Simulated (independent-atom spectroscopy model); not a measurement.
**Ba₂CaTeO₆: X-ray fluorescence**

Material: Ba₂CaTeO₆, density 6.135 g/cm³ (from a cell in the Crystallography Open Database). Calculated with the Sherman equation for a thick sample under monochromatic light: primary fluorescence only, ideal detector. Only a fixed set of main lines is modelled (Kα, Kβ; from Sc Lℓ, Lη, Lα, Lβ1-4,6,15, Lγ1-3; from Gd Mα and Mβ, which are rough), and Siegbahn partners within 80 eV are merged at their weighted mean. Lines under 1 keV or 0.3 % are left out.

Conditions: 59.54 keV photons, incidence 60°, take-off 40° from the surface.

| energy (keV) | assignment | relative intensity | depth (μm) |
| --- | --- | --- | --- |
| 4.465 | Ba Lα1,2 | 0.48 | 2.5 |
| 27.202 | Te Kα2 | 25.7 | 74 |
| 27.472 | Te Kα1 | 48.6 | 76 |
| 30.978 | Te Kβ1,3 | 17.0 | 93 |
| 31.704 | Te Kβ2 | 3.5 | 96 |
| 31.817 | Ba Kα2 | 53.0 | 58 |
| 32.194 | Ba Kα1 | 100.0 | 59 |
| 36.353 | Ba Kβ1,3 | 36.8 | 74 |
| 37.257 | Ba Kβ2 | 8.2 | 77 |

The depth is the 1/e sampling depth of each line in this geometry.

No peak is listed for Ca, O: its lines are not excited, lie outside the range or fall under the cut.
